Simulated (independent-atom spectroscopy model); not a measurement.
# X-ray reflectivity of LiF / Nb₂O₅ / Co / InSb / SiC

Model calculation of the specular X-ray reflectivity by Parratt recursion with Névot-Croce roughness and Henke factors; no beam divergence or background; θ is the grazing angle of incidence, not 2θ. Photon energy 8047.8 eV; layers from the top.

```csv
layer,density (g/cm³),thickness (nm),roughness of its top (nm)
LiF,2.31,7.35,0.67
Nb₂O₅,4.35,24.4,0.42
Co,7.72,2.84,0.61
InSb,5.07,2.31,0.16
SiC,3.21,substrate,0.33
```

(θ (°), log₁₀ R): (0.080, 0.00), (0.110, 0.00), (0.140, -0.01), (0.170, -0.01), (0.200, -0.02), (0.230, -0.03), (0.260, -0.06), (0.290, -0.24), (0.320, -2.55), (0.350, -1.06), (0.380, -1.28), (0.410, -1.49), (0.440, -1.98), (0.470, -1.69), (0.500, -1.47), (0.530, -1.74), (0.560, -2.88), (0.590, -2.17), (0.620, -1.82), (0.650, -1.99), (0.680, -2.75), (0.710, -3.16), (0.740, -2.43), (0.770, -2.40), (0.800, -2.77), (0.830, -3.51), (0.860, -3.35), (0.890, -3.18), (0.920, -3.30), (0.950, -3.40), (0.980, -3.36), (1.010, -3.51), (1.040, -4.15), (1.070, -4.26), (1.100, -3.53), (1.130, -3.37), (1.160, -3.58), (1.190, -4.49), (1.220, -4.45), (1.250, -3.73), (1.280, -3.65), (1.310, -3.98), (1.340, -5.18), (1.370, -4.71), (1.400, -4.21), (1.430, -4.27), (1.460, -4.66), (1.490, -5.19), (1.520, -5.28), (1.550, -5.06)

The reflectivity stays below one half from 0.32° on. Away from its ends the grid shows 10 minima deeper than 0.02 in log₁₀ R, and log₁₀ R is -5.1 at 1.55°. Above the critical angle this step would barely resolve the fastest fringes.
